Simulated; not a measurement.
SnS in space group P-6m2 (No. 187; Sn on 1a, S on 1f) at seven volumes, DFT-PBEsol with PAW potentials, shape and atoms relaxed at each. One row is withheld.

| V (Å³/atom) | P (GPa) |
|---|---|
| 21.029 | 5.36 |
| 21.723 | 3.33 |
| 22.416 | 1.47 |
| 23.109 | 0.00 |
| 23.803 | -1.12 |
| 24.496 | -1.98 |
| 25.189 | ? |

**Question.** Fit the shown pressures and predict the withheld one.

**Answer.** P = (3/2)B₀(x^(7/2) − x^(5/2))[1 + (3/4)(B′ − 4)(x − 1)] with x = (V₀/V)^(2/3). Least squares on the six rows gives V₀ = 23.139 Å³/atom, B₀ = 42.2 GPa, B′ = 6.15. At V = 25.189, x = 0.9450 and P = -2.76 GPa. The run itself gave -3.10 GPa.

A made-up cell: these elements were put on the sites of a structure type; neither database checked (COD, Materials Project) lists it. It is not the phase usual at ambient conditions (space group No. 62). Symmetry was held in the PBEsol relaxation. At this level the phase is dynamically unstable (imaginary phonons). Scalar-relativistic: spin–orbit coupling is off unless named, which matters more the heavier the elements.

Potentials: the later of the program's two PAW sets.
